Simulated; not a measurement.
## RhO$_{2}$F$_{6}$: vacancy hop by nudged elastic band

The command:

```bash
dft run input.yaml --threads 4 --pin off --max-ram 8192MiB --backend cpu --events-out ev --progress --plain --runs-dir out
```

Input:

```yaml
crystal:
  lattice:
    - [4.983959, 0.0, 0.0]
    - [2.127948, 9.84717, 0.0]
    - [0.030278, 1.005346, 4.942316]
  atoms:
    - { symbol: Rh, position: [0.00158586, -0.00284681, 0.00422999] }
    - { symbol: F, position: [0.08897661, 0.11990936, 0.68062288] }
    - { symbol: F, position: [0.90982033, 0.38396916, 0.31588579] }
    - { symbol: O, position: [0.53498413, 0.28373342, 0.5617731] }
    - { symbol: O, position: [0.46144418, 0.21001614, 0.44986304] }
    - { symbol: F, position: [0.22974232, 0.34110036, 0.90459245] }
    - { symbol: F, position: [0.76936436, 0.15920152, 0.09663496] }
    - { symbol: F, position: [0.29541847, 0.02502543, 0.19914313] }
    - { symbol: F, position: [0.70434838, 0.47561617, 0.80629653] }
    - { symbol: Rh, position: [0.00204938, 0.50306459, 0.00426972] }
    - { symbol: F, position: [0.09258066, 0.61683707, 0.68755979] }
    - { symbol: F, position: [0.9145098, 0.88577104, 0.31485976] }
    - { symbol: O, position: [0.53694157, 0.79150344, 0.55286484] }
    - { symbol: O, position: [0.46264689, 0.71233045, 0.44782757] }
    - { symbol: F, position: [0.77361343, 0.65638443, 0.09493143] }
    - { symbol: F, position: [0.2953706, 0.52430821, 0.20462389] }
    - { symbol: F, position: [0.69530513, 0.97570675, 0.80493539] }
kpoints:
  mp_grid: { grid: [3, 2, 3] }
magnetization:
  spin_polarized: false
scf:
  occupations: { method: fermi_dirac, width: 0.05 }
hamiltonian:
  pseudopotentials: { kind: paw }
  xc: pbe
basis:
  ecutwfc: 420
neb:
  images: 3
  relax_end_points: true
  climbing: true
  f_tol: 0.1
  max_iterations: 40
  order_check: false
  final_atoms:
    - { symbol: Rh, position: [0.00158586, -0.00284681, 0.00422999] }
    - { symbol: F, position: [0.08897661, 0.11990936, 0.68062288] }
    - { symbol: F, position: [0.90982033, 0.38396916, 0.31588579] }
    - { symbol: O, position: [0.53498413, 0.28373342, 0.5617731] }
    - { symbol: O, position: [0.46144418, 0.21001614, 0.44986304] }
    - { symbol: F, position: [0.22974232, 0.34110036, 0.90459245] }
    - { symbol: F, position: [0.76936436, 0.15920152, 0.09663496] }
    - { symbol: F, position: [0.29541847, 0.02502543, 0.19914313] }
    - { symbol: F, position: [0.70434838, 0.47561617, 0.80629653] }
    - { symbol: Rh, position: [0.00204938, 0.50306459, 0.00426972] }
    - { symbol: F, position: [0.09258066, 0.61683707, 0.68755979] }
    - { symbol: F, position: [0.9145098, 0.88577104, 0.31485976] }
    - { symbol: O, position: [0.53694157, 0.79150344, 0.55286484] }
    - { symbol: O, position: [0.46264689, 0.71233045, 0.44782757] }
    - { symbol: F, position: [0.77361343, 0.65638443, 0.09493143] }
    - { symbol: F, position: [0.22825638, 0.84457572, -0.09844498] }
    - { symbol: F, position: [0.69530513, 0.97570675, 0.80493539] }
```

Origin of the cell: a database entry, scaled a little.

The cell is 1×2×1 cells of RhO2F6 with one F taken out; atom 16 (F) hops into the empty site, 3.24 Å away before the end points are relaxed. All atoms were shaken by about 0.02 Å first.

Output (shortened):

```
Warning: neb: disabling space-group detection — the band's intermediate images generally break the endpoint symmetry, so no spatial operation reduces the k-mesh or symmetrises the density, ex […]
Pseudopotentials: kind: paw
Pseudopotential: Rh, paw, valence charge 17, recommended cutoff 420 eV (normal), Rh.paw
Pseudopotential: F, paw, valence charge 7, recommended cutoff 420 eV (normal), F.paw
Pseudopotential: O, paw, valence charge 6, recommended cutoff 420 eV (normal), O.paw
Functional definition: PBE
  exchange = pbe_x(kappa = kappa, mu = beta*pi^2/3)
  correlation = pbe_c(beta = beta)
parallel-image band execution: 3 concurrent image workers
NEB image 0
Crystal: 17 atoms, lattice volume = 242.558 Å³
Basis set: ecut = 420 eV, 4759 PW (Γ), exchange–correlation on 72×144×72 points (8 copies of the dense FFT grid, shifted against one another)
[… 9 lines left out …]
Initial density: superposition of atomic densities (neutral atoms: chi_scale 0, normalization atom), corrected by the library's trained network
Functional: x = pbe(κ = 0.804, μ = 0.219515), c = pbe(β = 0.066725)
SCF iter   1: F=—  HF=-23942.086157 eV  Δρ=4.71e-2  dr2=8.41e0  defer=17
SCF iter   2: F=—  HF=-23942.450100 eV  Δρ=9.96e-2  dr2=3.99e1  defer=79  recentre
SCF iter   3: F=—  HF=-23941.952721 eV  Δρ=2.32e-2  dr2=2.11e0  defer=79
[… 18 lines left out …]
SCF iter  22: F=—  HF=-23941.916550 eV  Δρ=9.62e-6  dr2=2.28e-7  defer=79
SCF iter  23: F=—  HF=-23941.916550 eV  Δρ=7.47e-6  dr2=1.50e-7  defer=79
SCF iter  24: F=-23941.916550 eV  HF=-23941.916550 eV  Δρ=6.97e-6  dr2=9.49e-8
NEB iter   1: max|band force component| = 2.348e0 eV/Å  barrier→ = 1.8111 eV  barrier← = 1.8943 eV  Δτ_max = 0.2000 Å  (111 SCF iters)
NEB iter   2: max|band force component| = 1.254e0 eV/Å  barrier→ = 1.2866 eV  barrier← = 1.3698 eV  Δτ_max = 0.2000 Å  (58 SCF iters)
NEB iter   3: max|band force component| = 3.823e0 eV/Å  barrier→ = 0.7397 eV  barrier← = 0.8229 eV  Δτ_max = 0.1023 Å  (65 SCF iters)
NEB iter   4: max|band force component| = 9.501e-1 eV/Å  barrier→ = 0.5573 eV  barrier← = 0.6405 eV  Δτ_max = 0.2000 Å  (60 SCF iters)
NEB iter   5: max|band force component| = 9.843e-1 eV/Å  barrier→ = 0.3464 eV  barrier← = 0.4296 eV  Δτ_max = 0.1042 Å  (56 SCF iters)
NEB iter   6: max|band force component| = 4.356e-1 eV/Å  barrier→ = 0.2556 eV  barrier← = 0.3388 eV  CI = image 2  Δτ_max = 0.2000 Å  (54 SCF iters)
NEB iter   7: max|band force component| = 3.570e-1 eV/Å  barrier→ = 0.2118 eV  barrier← = 0.2950 eV  CI = image 2  Δτ_max = 0.1979 Å  (54 SCF iters)
NEB iter   8: max|band force component| = 1.476e-1 eV/Å  barrier→ = 0.2128 eV  barrier← = 0.2960 eV  CI = image 2  Δτ_max = 0.2000 Å  (53 SCF iters)
NEB iter   9: max|band force component| = 1.344e-1 eV/Å  barrier→ = 0.1941 eV  barrier← = 0.2773 eV  CI = image 2  Δτ_max = 0.2000 Å  (48 SCF iters)
NEB iter  10: max|band force component| = 2.020e-1 eV/Å  barrier→ = 0.1954 eV  barrier← = 0.2786 eV  CI = image 2  Δτ_max = 0.0991 Å  (48 SCF iters)
NEB iter  11: max|band force component| = 7.774e-2 eV/Å  barrier→ = 0.1853 eV  barrier← = 0.2685 eV  CI = image 2  Δτ_max = 0.0000 Å  (44 SCF iters)
--- NEB band (5 images, 11 band iterations, 651 SCF iterations, 267 more in tests of the images' electronic states and relaxations of end points) ---
  forward barrier  = 0.185292 eV
  backward barrier = 0.268489 eV
  lagrangian_above_aufbau_ev (what the smearing adds, to first order; not taken off the barriers): saddle image -0.107563 eV, end points -0.093974 and -0.104752 eV
  climbing image's point = of an order that was not read
  energies are F+E_penalty+E_count in eV, relative to image 0
  image     s (Å)  Δ vs image 0  max|band force component| (eV/Å)
      0    0.0000      0.000000                                 —
      1    1.4693      0.081358                          2.849e-2
  *   2    2.9385      0.185292                          7.774e-2
      3    4.4683      0.037845                          1.958e-2
      4    5.9979     -0.083197                                 —
```

The converged band:

```json
{"image": "0", "path over all atoms (Å)": "0.00", "ΔF (eV)": "0.000", "F x": "2.66", "y": "5.34", "z (Å)": "0.90"}
{"image": "1", "path over all atoms (Å)": "1.47", "ΔF (eV)": "0.081", "F x": "2.52", "y": "5.83", "z (Å)": "0.88"}
{"image": "2", "path over all atoms (Å)": "2.94", "ΔF (eV)": "0.185", "F x": "2.41", "y": "6.66", "z (Å)": "0.58"}
{"image": "3", "path over all atoms (Å)": "4.47", "ΔF (eV)": "0.038", "F x": "2.58", "y": "7.80", "z (Å)": "-0.21"}
{"image": "4", "path over all atoms (Å)": "6.00", "ΔF (eV)": "-0.083", "F x": "2.87", "y": "8.10", "z (Å)": "-0.47"}
```

Highest image (2), forces in eV/Å:

```xyz
17
Lattice="4.984 0.000 0.000 2.128 9.847 0.000 0.030 1.005 4.942" Properties=species:S:1:pos:R:3:forces:R:3 pbc="T T T" image=2
Rh   -0.013   -0.185    0.009   -0.051   -0.027   -0.014
F     0.886    1.118    3.318    0.015   -0.023    0.000
F     5.709    4.805    1.816    0.025    0.019   -0.014
O     3.109    3.353    1.987   -0.008   -0.061   -0.005
O     3.129    2.184    2.011    0.001    0.057    0.010
F     2.265    4.990    4.806    0.024   -0.017    0.029
F     4.690    1.617    0.309    0.001    0.008    0.019
F     1.619   -0.162    0.931    0.007    0.017   -0.004
F     4.684    5.354    4.382   -0.001    0.001   -0.009
Rh    1.055    5.421    0.073   -0.077    0.043   -0.031
F     1.422    7.009    3.257   -0.002   -0.007   -0.009
F     6.274    9.212    1.622    0.001    0.011   -0.014
O     3.915    8.192    2.707    0.026   -0.029   -0.006
O     3.854    7.067    2.419   -0.002    0.022    0.012
F     4.862    6.871    0.295    0.007   -0.018   -0.009
F     2.407    6.658    0.576    0.013    0.011    0.032
F     5.538   10.537    3.976    0.019   -0.008    0.014
```

Barrier of this path: 0.19 eV forwards, 0.27 eV backwards, after 11 band iterations.

Caveats: no moments, though an odd count or open d shells may carry them; the k mesh is coarse if the cell is a metal; a small cell with a neutral vacancy and no spin, whose shape can make like sites unlike; the cell is held at a rescaled volume, and strain moves barriers; the hop was drawn among near neighbours and need not be the easiest path; few images and a loose tolerance, and neither the top nor the ends were tested for their order; another atom moves far along the path.

It ran for 2.2 min on 4 threads of AMD EPYC 9R45 96-Core Processor (Zen 5) (shared host), peak memory 1.4 GiB, from the program's own first density.
